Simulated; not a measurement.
Energy against volume for Ga2Pt (fluorite type, space group Fm-3m)

Ga$_{2}$Pt (fluorite type, space group Fm-3m)

```cif
data_Ga2Pt
_chemical_formula_sum 'Ga2 Pt1'
_space_group_name_H-M_alt 'P 1'
_space_group_IT_number 1
_cell_length_a 4.24897
_cell_length_b 4.24897
_cell_length_c 4.24897
_cell_angle_alpha 60.000
_cell_angle_beta 60.000
_cell_angle_gamma 60.000
loop_
_space_group_symop_operation_xyz
  'x, y, z'
loop_
_atom_site_label
_atom_site_type_symbol
_atom_site_fract_x
_atom_site_fract_y
_atom_site_fract_z
_atom_site_occupancy
Ga1 Ga 0.75000 0.75000 0.75000 1
Ga2 Ga 0.25000 0.25000 0.25000 1
Pt1 Pt 0.00000 0.00000 0.00000 1
```

E(V) scan at fixed shape, V₀ the volume above. Symmetry pins the atoms to their sites.

Computed with PBE (plane waves to 420 eV, PAW, scalar-relativistic). k mesh 13×13×13 (Γ-centred), Fermi-Dirac smearing 0.05 eV. E stands for the smeared free energy. Stress and pressure are positive under compression. Ga2Pt is run without spin polarisation. Ga2Pt was relaxed with its symmetry unable to fall. Spin-orbit coupling is left out, though Pt is heavy. This is a high-temperature form of Ga2Pt. The zero of ΔE is the relaxed starting cell.

```json
[
 {"V/V₀": "0.900", "ΔE (kJ/mol of atoms)": "7.6", "P (GPa)": "15.7"},
 {"V/V₀": "0.917", "ΔE (kJ/mol of atoms)": "5.1", "P (GPa)": "12.3"},
 {"V/V₀": "0.933", "ΔE (kJ/mol of atoms)": "3.1", "P (GPa)": "9.3"},
 {"V/V₀": "0.950", "ΔE (kJ/mol of atoms)": "1.7", "P (GPa)": "6.6"},
 {"V/V₀": "0.967", "ΔE (kJ/mol of atoms)": "0.7", "P (GPa)": "4.1"},
 {"V/V₀": "0.983", "ΔE (kJ/mol of atoms)": "0.2", "P (GPa)": "1.9"},
 {"V/V₀": "1.000", "ΔE (kJ/mol of atoms)": "0.0", "P (GPa)": "0.0"},
 {"V/V₀": "1.017", "ΔE (kJ/mol of atoms)": "0.2", "P (GPa)": "-1.7"},
 {"V/V₀": "1.033", "ΔE (kJ/mol of atoms)": "0.6", "P (GPa)": "-3.2"},
 {"V/V₀": "1.050", "ΔE (kJ/mol of atoms)": "1.3", "P (GPa)": "-4.5"},
 {"V/V₀": "1.067", "ΔE (kJ/mol of atoms)": "2.2", "P (GPa)": "-5.6"},
 {"V/V₀": "1.083", "ΔE (kJ/mol of atoms)": "3.3", "P (GPa)": "-6.6"},
 {"V/V₀": "1.100", "ΔE (kJ/mol of atoms)": "4.6", "P (GPa)": "-7.5"}
]
```

What the scan shows:

Pressure at the smallest volume: 15.7 GPa
Energy cost of the largest compression: 79 meV/atom
Energy cost of the largest expansion: 48 meV/atom
Bulk modulus B₀ (third-order Birch-Murnaghan fit): 108 GPa
Pressure derivative B₀′ (fit): 6.4
Equilibrium volume of the fit: 18.08 Å³/atom
Pressure for 5 % compression (fit): 6.5 GPa

(A scan under strain: stresses follow from slopes of the energy per volume, elastic moduli from its curvatures.)
